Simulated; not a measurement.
An unnamed-code run. Input:

Unnamed-code input:
```yaml
crystal:
  lattice:
    - [3.6851853052, 0.0, 0.0]
    - [0.0, 3.6851853052, 0.0]
    - [0.0, 0.0, 3.6851853052]
  atoms:
    - { symbol: Mn, position: [0.0, 0.0, 0.0] }
    - { symbol: Mn, position: [0.5, 0.5, 0.0] }
    - { symbol: Mn, position: [0.0, 0.5, 0.5] }
    - { symbol: Mn, position: [0.5, 0.0, 0.5] }
    - { symbol: N, position: [0.5, 0.5, 0.5] }
kpoints:
  mp_grid: { grid: [11, 11, 11] }
  band_path:
    path:
      - [[0.0, 0.0, 0.0], [0.0, 0.5, 0.0], [0.5, 0.5, 0.0], [0.0, 0.0, 0.0], [0.5, 0.5, 0.5], [0.0, 0.5, 0.0]]  # Γ-X-M-Γ-R-X
      - [[0.5, 0.5, 0.5], [0.5, 0.5, 0.0]]  # R-M
    npoints: 18
basis: { xc_grid: 2 }
hamiltonian:
  xc: pbesol
  pseudopotentials: { kind: paw }
magnetization: { spin_polarized: true }
scf:
  n_extra_bands: 12
  convergence: { dr2_threshold: 0.0000000001 }
  occupations: { method: gaussian, width: 0.05 }
checkpoint: { write: metal.run }
output:
  forces: true
  stress: true
  eigenvalues: true
  cutoff_correction: 700 eV
  dos:
    e_range: [-15.0, 12.0]
    de: 0.05
    nscf_kmesh: { grid: [17, 17, 17] }
    projected: { site_lists: { cell: [Mn, N] } }
```

Output (shortened):

```
Pseudopotentials: kind: paw
Pseudopotential: Mn, paw, valence charge 15
Pseudopotential: N, paw, valence charge 5
Functional definition: PBEsol
Crystal: 5 atoms, lattice volume = 50.047 Å³
Basis set: ecut = 420 eV, 949 PW (Γ), exchange–correlation on 50×50×50 points (8 copies of the dense FFT grid, shifted against one another)
Bands: 45, of which v1, the nominal top of the filled ones, is band 33 counted from 1 (32 counted from 0)
Symmetry: 48 space group operations
Space group: Pm-3m (ITA 221), of the structure as read, at distance tolerance 3.7e-5 Å
k-points: 56 of 1331
PAW frozen core: Mn, regenerated for the run's functional, and the local potential with it
PAW frozen core: N, regenerated for the run's functional, and the local potential with it
Initial density: superposition of atomic densities (chi_scale 0.1, normalization cell, long waves kept (reshape's long-wave potential 0.01 eV rms))
Initial wavefunctions: pseudopotential atomic-orbital guess
Eigensolver: davidson
Functional: x = pbesol(κ = 0.804, μ = 0.12345679012345678), c = pbesol(β = 0.046)
SCF iter   1: F=—  HF=-15848.174201 eV  |F-HF|=—  |Δ(HF+E_count)|=         —  Δρ=6.10e-2 (↑4.78e-2 ↓6.10e-2)  dr2=6.95e0  dr2_m=1.26e-1  M=1.480 μB ∫|m|=4.531 μB  β_m=0.30  ethr=3.10e-3  ⟨swp⟩=4.8  Hψ=15623  notcnv=0  defer=15
Mixer restart at iter 1: flushing history
all-band conjugate gradients solve this SCF's bands
preconditioner: auto → Kerker (q_TF=auto, 2.850 Å⁻¹)
spin=Collinear: Kerker preconditioning applied to the charge; magnetization (m = ρ↑ − ρ↓) channel mixes plain (no charge-response kernel on spin).
SCF iter   2: F=—  HF=-15848.884640 eV  |F-HF|=—  |Δ(HF+E_count)|=   7.10e-1  Δρ=2.92e-2 (↑2.01e-2 ↓2.92e-2)  dr2=1.56e0  dr2_m=6.56e-2  M=1.457 μB ∫|m|=4.584 μB  β_m=0.39  ethr=3.10e-3  ⟨swp⟩=3.3  Hψ=8207  notcnv=0  defer=484
SCF iter   3: F=—  HF=-15852.251095 eV  |F-HF|=—  |Δ(HF+E_count)|=    3.37e0  Δρ=1.39e-2 (↑8.85e-3 ↓1.39e-2)  dr2=1.57e-1  dr2_m=1.51e-2  M=1.475 μB ∫|m|=4.632 μB  β_m=0.57  ethr=2.41e-3  ⟨swp⟩=2.0  Hψ=5886  notcnv=0  defer=484
SCF iter   4: F=—  HF=-15854.394648 eV  |F-HF|=—  |Δ(HF+E_count)|=         —  Δρ=1.26e-2 (↑5.98e-3 ↓1.26e-2)  dr2=1.53e-1  dr2_m=1.00e-2  M=1.498 μB ∫|m|=4.767 μB  β_m=0.57  ethr=2.42e-4  ⟨swp⟩=3.7  Hψ=10568  notcnv=0  defer=482
Mixer restart at iter 4: flushing history
SCF iter   5: F=—  HF=-15854.716583 eV  |F-HF|=—  |Δ(HF+E_count)|=   3.22e-1  Δρ=7.39e-3 (↑6.82e-3 ↓7.39e-3)  dr2=5.09e-2  dr2_m=1.59e-2  M=1.538 μB ∫|m|=4.845 μB  β_m=0.78  ethr=2.36e-4  ⟨swp⟩=3.3  Hψ=8175  notcnv=0  defer=482
SCF iter   6: F=—  HF=-15854.800456 eV  |F-HF|=—  |Δ(HF+E_count)|=   8.39e-2  Δρ=5.15e-3 (↑2.35e-3 ↓5.15e-3)  dr2=5.46e-2  dr2_m=1.22e-3  M=1.523 μB ∫|m|=4.890 μB  β_m=0.89  ethr=7.84e-5  ⟨swp⟩=2.4  Hψ=8134  notcnv=0  defer=479
SCF iter   7: F=—  HF=-15854.782454 eV  |F-HF|=—  |Δ(HF+E_count)|=   1.80e-2  Δρ=3.77e-3 (↑3.45e-3 ↓3.77e-3)  dr2=1.73e-2  dr2_m=2.08e-4  M=1.552 μB ∫|m|=4.933 μB  β_m=0.95  ethr=7.84e-5  ⟨swp⟩=2.5  Hψ=8189  notcnv=0  defer=480
SCF iter   8: F=—  HF=-15854.791637 eV  |F-HF|=—  |Δ(HF+E_count)|=   9.18e-3  Δρ=1.97e-3 (↑1.59e-3 ↓1.97e-3)  dr2=4.14e-3  dr2_m=1.25e-4  M=1.550 μB ∫|m|=4.905 μB  β_m=0.97  ethr=2.67e-5  ⟨swp⟩=2.1  Hψ=6699  notcnv=0  defer=482
SCF iter  17: F=-15854.795582 eV  HF=-15854.795582 eV  |F-HF|=3.64e-12  |Δ(HF+E_count)|=  1.46e-11  Δρ=6.35e-8 (↑6.35e-8 ↓4.55e-8)  dr2=2.23e-12  dr2_m=2.30e-13  M=1.549 μB ∫|m|=4.872 μB  ethr=1.00e-12  ⟨swp⟩=8.5  Hψ=21199  notcnv=0
SCF 1 converged in 17 iterations: F = -15854.795582 eV  dr2 = 2.23e-12
Crystal: 5 atoms, lattice volume = 50.047 Å³
Symmetry: 16 space group operations
k-points: 126 of 1331
Initial density: read from a saved state, or passed on in memory by an earlier SCF of this step, an earlier step, the calling program or the single point that …
Initial wavefunctions: those read from a saved state, or passed on in memory by an earlier step or the calling program
iter 1 solved again at ethr=1.00e-12 eV; its pass at ethr=1.54e-6 eV (dr2=2.23e-12 eV) is discarded
SCF iter   1: F=—  HF=-15854.795582 eV  |F-HF|=—  |Δ(HF+E_count)|=         —  Δρ=6.35e-8 (↑6.35e-8 ↓4.55e-8)  dr2=2.23e-12  dr2_m=2.30e-13  M=1.549 μB ∫|m|=4.872 μB  ethr=1.00e-12  ⟨swp⟩=1.0  Hψ=46773  notcnv=0
preconditioner: auto → Kerker (q_TF=auto, 2.850 Å⁻¹)
spin=Collinear: Kerker preconditioning applied to the charge; magnetization (m = ρ↑ − ρ↓) channel mixes plain (no charge-response kernel on spin).
SCF iter   2: F=—  HF=-15854.795587 eV  |F-HF|=—  |Δ(HF+E_count)|=   5.72e-6  Δρ=1.05e-4 (↑1.05e-4 ↓6.65e-5)  dr2=6.77e-6  dr2_m=1.42e-6  M=1.549 μB ∫|m|=4.871 μB  ethr=1.54e-6  ⟨swp⟩=1.0  Hψ=30907  notcnv=0
SCF iter   3: F=—  HF=-15854.795708 eV  |F-HF|=—  |Δ(HF+E_count)|=   1.21e-4  Δρ=4.37e-5 (↑4.37e-5 ↓3.04e-5)  dr2=7.93e-7  dr2_m=2.47e-7  M=1.558 μB ∫|m|=4.892 μB  ethr=1.69e-8  ⟨swp⟩=1.6  Hψ=34969  notcnv=0
SCF iter   4: F=—  HF=-15854.795712 eV  |F-HF|=—  |Δ(HF+E_count)|=   4.32e-6  Δρ=1.39e-5 (↑1.39e-5 ↓1.17e-5)  dr2=4.02e-7  dr2_m=5.11e-9  M=1.564 μB ∫|m|=4.900 μB  ethr=2.61e-9  ⟨swp⟩=1.5  Hψ=29485  notcnv=0
SCF iter   5: F=—  HF=-15854.795712 eV  |F-HF|=—  |Δ(HF+E_count)|=   2.32e-8  Δρ=2.68e-6 (↑2.68e-6 ↓2.42e-6)  dr2=1.13e-8  dr2_m=4.79e-10  M=1.564 μB ∫|m|=4.900 μB  ethr=7.07e-10  ⟨swp⟩=1.0  Hψ=23688  notcnv=0
SCF iter   6: F=—  HF=-15854.795712 eV  |F-HF|=—  |Δ(HF+E_count)|=   2.93e-9  Δρ=7.73e-7 (↑5.65e-7 ↓7.73e-7)  dr2=2.38e-10  dr2_m=1.74e-10  M=1.564 μB ∫|m|=4.899 μB  ethr=2.13e-11  ⟨swp⟩=1.1  Hψ=29199  notcnv=0
SCF iter   7: F=—  HF=-15854.795712 eV  |F-HF|=—  |Δ(HF+E_count)|=   2.70e-9  Δρ=2.81e-7 (↑1.48e-7 ↓2.81e-7)  dr2=5.84e-11  dr2_m=1.03e-11  M=1.564 μB ∫|m|=4.899 μB  ethr=1.00e-12  ⟨swp⟩=2.0  Hψ=37207  notcnv=0
SCF iter   8: F=-15854.795712 eV  HF=-15854.795712 eV  |F-HF|=5.46e-12  |Δ(HF+E_count)|=  1.38e-10  Δρ=3.97e-8 (↑3.21e-8 ↓3.97e-8)  dr2=1.89e-12  dr2_m=1.63e-13  M=1.564 μB ∫|m|=4.899 μB  ethr=1.00e-12  ⟨swp⟩=2.0  Hψ=28576  notcnv=0
SCF iter   9: F=-15854.795712 eV  HF=-15854.795712 eV  |F-HF|=3.64e-12  |Δ(HF+E_count)|=  1.82e-12  Δρ=4.72e-8 (↑3.34e-8 ↓4.72e-8)  dr2=2.87e-12  dr2_m=1.49e-13  M=1.564 μB ∫|m|=4.899 μB  ethr=1.00e-12  ⟨swp⟩=2.0  Hψ=28116  notcnv=0
SCF 2 converged in 9 iterations: F = -15854.795712 eV  dr2 = 2.87e-12
an SCF along what the orbitals of the run's state read of its open shells (or to have them read …
NSCF: frozen V_eff on 110 k-points
NSCF: frozen V_eff on 165 k-points
SCF converged after 17 iterations
Magnetization: 1.5488 μB (33.2744 up, 31.7256 down)
Absolute magnetization: 4.8717 μB (∫|ρ↑−ρ↓|, with the PAW one-centre terms)
Spin contamination: 1.3775 ħ² per cell (⟨S²⟩ above its minimum at these occupations)
Per-site moments (μB) at R_I (Å): [(2.9816522673272785, 1.074900551684824), (-0.4578860782012266, 0.7600694691975001), (-0.4578860782012271, 0.7600694691975001), (-0.4578860782012264, 0.7600694691975001), (0.07686366711143616, 0.7600694691975001)]
Free energy (F): -15854.795582 eV
Harris-Foulkes:  -15854.795582 eV  (|F-HF|=3.64e-12)
Internal energy: -15854.788354 eV  (E = F + TS)
E sigma→0 (E₀):  -15854.791968 eV
Entropy (-TS):   -0.007227 eV (-1.445 meV/atom)
Estimated correction to a cutoff of 700 eV: -0.010974 eV
Fermi energy:    19.112227 eV
--- Per-component energies (eV) ---
  E_band       = -676.983675
  E_kinetic    = 1367.945839
  E_local      = -6803.063930  (includes V_loc(G=0)·N_el)
  E_nonlocal   = 1006.457564
  E_hartree    = 2807.663642
  E_xc         = -519.154051
  E_vxc        = -667.318840  (∫ρ·V_xc dr)
  E_paw        = -5195.621089  (= ΣΔE_a)
  E_vpaw       = -1196.331739  (= ΣTr[D̂ρ^β])
  E_aug_tail   = 0.000053  (compensation charges beyond the density's cutoff)
  E_ewald      = -8519.723083
  E_core_change = 0.706700  (= ΣΔE_core)
  E_smearing   = -0.007227  (= −TS)
  E_closure    =  0.000000  (closes the sum)
  Σ components = -15854.795582   (vs F -15854.795582, Δ=0.00e0)
  [band-id]    e_kinetic+e_local+e_nonlocal+2·e_hartree+e_vxc+e_vpaw+e_augmentation_tail = -676.983768   (vs E_band -676.983675, Δ=-9.33e-5)
--- Forces (eV/Å), atoms counted from 1 ---
  atom   1  Mn     0.00000000     0.00000000     0.00000000
  atom   2  Mn     0.00000000     0.00000000     0.00000000
  atom   3  Mn     0.00000000     0.00000000     0.00000000
  atom   4  Mn     0.00000000     0.00000000     0.00000000
  atom   5  N      0.00000000     0.00000000     0.00000000
  max |Σ_I F_I| component: 0.0 eV/Å
--- Stress (GPa, compression-positive) ---
       -0.016797       0.000000       0.000000
        0.000000      -0.016797       0.000000
        0.000000       0.000000      -0.016797
  P = ⅓ Tr σ = -0.0168 GPa (-0.168 kbar)
  The stress holds the Pulay correction. Without it, at fixed plane waves, as pw.x and ABINIT print it: P = -0.2484 GPa
  The stress includes an estimate of the error left by incomplete SCF convergence (largest component 0.0000 GPa).
--- Band table (eV; the first three rows and the last of 112) ---
  k-point 0 ↑: bands = ["-61.4544", "-59.7814", "-59.6865", "-59.6865", "-30.3251", "-30.3251", "-30.3251", "-29.1154", "-29.1154", "-29.1154", "-28.4062", "-28.4062", "-28.4062", "-28.4039", "-28.4039", "-28.4039", "0.7184", "11.9750", "13.8311", "13.8311", "13.8311", "14.4930", "14.4930", "15.0074", "15.0074", "15.0074", "17.3263", "17.3263", "17.3263", "18.7605", "18.7605", "19.4488", "19.4488", "20.3438", "20.3438", "20.3438", "20.4822", "20.4822", "20.4822", "20.5007", "23.7736", "24.1441", "24.1441", "24.1441", "28.7242"]
  k-point 1 ↑: bands = ["-61.4543", "-59.7798", "-59.6882", "-59.6865", "-30.3245", "-30.3245", "-30.3244", "-29.1139", "-29.1139", "-29.1130", "-28.4089", "-28.4076", "-28.4076", "-28.4067", "-28.4048", "-28.4048", "0.7701", "12.0221", "13.5705", "13.7035", "13.7035", "14.5500", "14.5660", "15.0487", "15.1597", "15.1597", "17.2731", "17.3594", "17.3594", "18.7613", "18.7812", "19.4258", "19.4496", "20.1906", "20.1906", "20.3401", "20.4463", "20.4531", "20.4531", "20.4823", "23.7290", "23.9875", "24.3728", "24.3728", "28.7335"]
  k-point 2 ↑: bands = ["-61.4541", "-59.7750", "-59.6932", "-59.6864", "-30.3229", "-30.3229", "-30.3226", "-29.1098", "-29.1098", "-29.1062", "-28.4225", "-28.4120", "-28.4120", "-28.4078", "-28.4065", "-28.4065", "0.9139", "12.0314", "13.1393", "13.4489", "13.4489", "14.7075", "14.7102", "15.1704", "15.4928", "15.4928", "17.1195", "17.4351", "17.4351", "18.6659", "18.8424", "19.3424", "19.3591", "19.8351", "19.8351", "20.2909", "20.3305", "20.3789", "20.3789", "20.4827", "23.5055", "23.9466", "24.9509", "24.9509", "28.7658"]
  k-point 55 ↓: bands = ["-60.2996", "-60.2976", "-60.2976", "-58.2353", "-29.8702", "-29.3310", "-29.3310", "-29.2286", "-29.2286", "-29.2286", "-28.9359", "-28.9359", "-28.9351", "-27.1412", "-27.1402", "-27.1402", "3.0714", "10.1290", "10.1290", "10.1501", "14.7066", "16.2454", "16.2998", "16.2998", "17.4864", "17.4864", "17.5469", "18.1806", "18.1806", "18.5637", "18.5637", "18.6213", "19.9799", "20.1364", "20.1364", "20.3556", "20.4072", "20.4072", "21.1093", "21.1093", "23.0937", "23.0937", "23.2383", "26.5235", "29.4996"]
  band table: 45 of 45 bands, residual norms ≤ 1.0e-3 eV
```

Cost: very roughly 6 core-minutes on shared cores.

The first step of the workflow began from a Materials Project structure, measured or hypothetical; the Crystallography Open Database copy checked does not list it. Its standing as an ambient phase is unchecked. The PBEsol relaxation kept the symmetry of its start; its stability against distortions is not shown here. The run started spin-polarised, from site moments left out of the input above. The final state is ferrimagnetic, chosen from 5 collinear starts compared on coarse meshes (ties went to the first, and starts can fall back to one state), not a proven ground state. The volume lies well below that of the usual cell of this phase: another minimum, or an error of the functional. No Hubbard U is applied.

Potentials: the later of the program's two PAW sets.

The unnamed code is a plane-wave DFT program.
